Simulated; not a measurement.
Starting cell, hypothetical Be (diamond):

```xyz
4
Lattice="0.0000 4.8974 4.8974 2.4487 0.0000 2.4487 2.4487 2.4487 0.0000" Properties=species:S:1:pos:R:3 pbc="T T T"
Be     3.6730     3.6730     3.6730
Be     3.6730     6.1217     6.1217
Be     2.4487     2.4487     2.4487
Be     2.4487     4.8974     4.8974
```

A phonon eigenvector at L = (0.5, 0.0, 0.0) is frozen into this cell: atom i moves by Q times the vector below, so Q is the largest atomic displacement, in Å. The cell is held. (q is in reciprocal vectors of the primitive cell; the cell shown is doubled to hold the pattern.)

```json
[
 {"atom": "Be1", "x": "-0.577", "y": "0.577", "z": "0.577"},
 {"atom": "Be2", "x": "0.577", "y": "-0.577", "z": "-0.577"},
 {"atom": "Be3", "x": "0.577", "y": "-0.577", "z": "-0.577"},
 {"atom": "Be4", "x": "-0.577", "y": "0.577", "z": "0.577"}
]
```

Computed with PBE (plane waves to 420 eV, PAW, scalar-relativistic). k mesh 8×16×16 (Γ-centred), Fermi-Dirac smearing 0.05 eV. E stands for the smeared free energy. With partly filled bands, energies and forces of such displacements shift with the k mesh and the smearing. Be was placed on the diamond prototype; in this space group it isn't among the measured cells at hand, so it is a hypothetical phase, unless it forms under other conditions; the measured ambient cells at hand have space group No. 194. Be was relaxed with its symmetry unable to fall. The zero of ΔE is the undisplaced structure. The last digit holds for this mesh only.

| Q (Å) | ΔE (meV/cell) |
|---|---|
| -0.660 | withheld |
| -0.550 | -1724.9 |
| -0.440 | -1288.8 |
| -0.330 | -813.1 |
| -0.220 | -387.0 |
| -0.110 | -97.9 |
| 0.000 | 0.0 |
| 0.110 | -97.9 |
| 0.220 | -387.0 |
| 0.330 | -813.1 |
| 0.440 | -1288.8 |
| 0.550 | -1724.9 |
| 0.660 | withheld |

Task: Fit an even polynomial form (powers 2, 4, 6) to the given rows and predict ΔE at Q = 0.660.

Result: Least squares on the 11 given rows: ΔE = (-8492)·Q² + (9845)·Q⁴ + (-2049)·Q⁶, in meV/cell with Q in Å; root-mean-square residual 1.92 meV/cell. At 0.660 the fit gives -2000.4 meV/cell; the calculation gives -2043.6 meV/cell, so the extrapolation is off by 43.2 (+2.1 %). The quadratic term alone would give -3699.1 meV/cell: it is negative, as the undisplaced cell is unstable along this move.

(A displaced cell: forces are minus the slopes of the energy, force constants its curvatures, and phonons follow from these.)
